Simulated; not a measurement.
BaInHO₂ in space group P4/mmm (No. 123; Ba on 1d, In on 1a, O on 2f, H on 1b), plane-wave PAW PBEsol, all energies at zero smearing, with the estimated change up to a 700 eV cutoff added, with one set of potentials and settings (totals compare only within such a set). Cell of 5 atoms (1 Ba, 1 In, 2 O, 1 H): -12528.514 eV.

```csv
element,reference phase,E (eV/atom)
Ba,"Im-3m, 1 atoms in the cell",-5862.7577
In,"I4/mmm, 1 atoms in the cell",-5525.4724
O,"C2/m, 4 atoms in the cell, spin-polarised",-558.3609
H,"Cmce, 4 atoms in the cell",-15.6186
```

Formation energy per atom, worked out: (-12528.514 − 1×(-5862.7577) − 1×(-5525.4724) − 2×(-558.3609) − 1×(-15.6186))/5 = -1.589 eV/atom (-153 kJ per mol of atoms), at 0 K, without zero-point energy or fitted corrections.

The start of the workflow was typed in or built on a structure type; neither database checked (COD, Materials Project) lists it. Whether it is the stable phase at ambient conditions was not checked. Symmetry was held in the PBEsol relaxation. At this level the phase is dynamically unstable (imaginary phonons). The references are the lowest solids computed at this level, not always the standard phases (solids in place of the gases). Spin–orbit coupling is left out wherever it is not named.

Potentials: the earlier of the program's two PAW sets. The files were generated under PBE; for other functionals the program regenerates the frozen cores, and for LDA and PBEsol the local potential too.
